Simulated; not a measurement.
LaAlO₃ (cubic perovskite), relaxed and computed with several functionals (plane waves, PAW).

```
functional  a (Å)  gap (eV)  B₀ by P(V) fit (GPa)
----------  -----  --------  --------------------
LDA         3.738      3.52                   223
HSE06       3.776      4.88                   213
PBEsol      3.772      3.45                   207
```

Not the usual ambient phase: LaAlO3, cubic perovskite. Unstable at this level: LaAlO3, cubic perovskite with LDA; LaAlO3, cubic perovskite with PBEsol. All cells were relaxed under the symmetry of their starts (and spin orders); stability against distortions was not tested throughout. Spin–orbit coupling is left out wherever it is not named.

Potentials: the earlier of the program's two PAW sets. The files were generated under PBE; for other functionals the program regenerates the frozen cores, and for LDA and PBEsol the local potential too.

The program is a plane-wave DFT code.
